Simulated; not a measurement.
**Is this BeAgB stable against decomposition?**

Level of theory: DFT PBE, scalar-relativistic, plane waves, PAW. All cells share a 420 eV cutoff and Γ-centred k meshes spaced at most about 0.3 Å⁻¹ (about 0.25 or finer for metals, 2π included). No spin polarisation.

Formation energies are uncorrected and refer to the elements' standard structures at the same level.

These are static total energies at zero pressure.

The competitors are the elements and 8 reference phases of this chemical system (from databases or known types: Ag3B, AgB2, Be12Ag, Be2Ag, Be2B, Be4B, BeAg3, BeB2), relaxed at the same level; other known phases may be missing.

The candidate was reached from: a relaxed cell, shaken at random and relaxed again.

```
CELL_PARAMETERS angstrom
3.02636 0.00000 0.00000
0.00000 1.74970 6.41561
0.00000 -1.74970 6.41561
ATOMIC_POSITIONS crystal
Be 0.00000 0.89541 0.89541
Be 0.00000 0.49939 0.49939
Ag 0.50000 0.32825 0.32825
Ag 0.00000 0.68853 0.68853
B 0.00000 0.05475 0.05475
B 0.50000 0.99861 0.99861
```

**Question.** Into what would it decompose?

**Answer.** Its formation energy is 0.235 eV/atom. The lowest competing mixture at this composition is this:

| phase | space group | source | share of atoms | ΔE_f (eV/atom) |
| --- | --- | --- | --- | --- |
| Ag | - | element | 0.3333 | -0.0048 |
| B | - | element | 0.2500 | 0.000 |
| Be4B | P4/nmm (No. 129) | COD | 0.4167 | -0.016 |

The lowest database cell of Ag (-0.0048) lies slightly below the reference, hence the non-zero entry.

The mixture lies at -0.008 eV/atom, and the candidate lies 0.24 eV/atom above it. The candidate matches no cell in the subsets of the Crystallography Open Database and the Materials Project at hand. The margin is far too high for a likely synthesis. It holds B–B chains (shortest 1.68 Å).
